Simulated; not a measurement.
Task: RbAlF$_{4}$ in space group P4/mmm (No. 123; Rb on 1a, Al on 1d, F on 2h, F on 2e) is relaxed with plane-wave PAW PBE. What lattice parameters of the conventional cell result?

Result: a = 3.719 Å, c = 6.410 Å.

Task: Give the free coordinates with the occupied sites.

Result: In one choice of origin and axes:

```json
[
 {"atom": "Rb", "site": "1a", "symmetry": "4/mmm", "x": "0.0000", "y": "0.0000", "z": "0.0000"},
 {"atom": "Al", "site": "1d", "symmetry": "4/mmm", "x": "0.5000", "y": "0.5000", "z": "0.5000"},
 {"atom": "F", "site": "2h", "symmetry": "4mm", "x": "0.5000", "y": "0.5000", "z": "0.2218"},
 {"atom": "F", "site": "2e", "symmetry": "mmm.", "x": "0.0000", "y": "0.5000", "z": "0.5000"}
]
```

Task: Is it a metal or does it have a gap at this level?

Result: A gap of 6.86 eV, indirect.

The workflow started from a Materials Project entry (that database holds measured and hypothetical structures alike); the Crystallography Open Database files this formula in space group No. 123, but the cells were not matched. Whether it is the stable phase at ambient conditions was not checked. The cell was relaxed with PBE under the symmetry of its start; whether a distortion lowers the energy is not shown. Spin–orbit coupling is left out wherever it is not named.

Potentials: the later of the program's two PAW sets.
